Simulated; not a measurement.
Question: LiAg (CsCl type, Pm-3m) is relaxed with PBEsol in a plane-wave PAW code. What lattice parameters of the conventional cell result?

Answer: a = 3.110 Å.

The workflow started from an entry of the Crystallography Open Database (COD). Whether it is the stable phase at ambient conditions was not checked. The PBEsol relaxation kept the symmetry of its start; whether a distortion lowers the energy is not shown. No spin polarisation was allowed.

Potentials: the later of the program's two PAW sets.
